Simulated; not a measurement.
Data:

Starting cell, ZrSe₂ (CdI2 type):

```xyz
3
Lattice="3.7351 0.0000 0.0000 -1.8676 3.2347 0.0000 0.0000 0.0000 6.0310" Properties=species:S:1:pos:R:3 pbc="T T T"
Zr     0.0000     0.0000     0.0000
Se     0.0000     2.1565     1.5988
Se     1.8676     1.0782     4.4323
```

In this cell atom 1 (Zr, nearest neighbour Se at 2.684 Å; its periodic images, 3.7 Å or more away, move with it) is moved by s along Cartesian z, unit vector (0.000, 0.000, 1.000); all other atoms and the cell stay fixed.

These are PBE-D3(BJ) (plane waves to 420 eV, PAW, scalar-relativistic) values and carry that method's errors. k mesh 12×12×6 (Γ-centred), Fermi-Dirac smearing 0.05 eV. E stands for the smeared free energy. With partly filled bands, energies and forces of such displacements shift with the k mesh and the smearing. At this level the bands of ZrSe2 touch or barely overlap; measurements give the solid a gap. The PAW data are the program's earlier set. ZrSe2 is run without spin polarisation. ZrSe2 was relaxed with its symmetry unable to fall. The zero of ΔE is the undisplaced structure.

The scan covers s from -0.270 to 0.270 Å in 11 points.

Question: Is this a single well or a double well?

Answer: A single well with its minimum at or next to zero displacement.

Question: Is the energy the same for equal positive and negative displacements?

Answer: Even: the same for both signs. With its periodic images moving along, the atom's site symmetry in this cell is -3m..

Question: What is the force constant k = d²E/ds² of this move at s = 0?

Answer: 13.3 eV/Å².

(A displaced cell: forces are minus the slopes of the energy, force constants its curvatures, and phonons follow from these.)
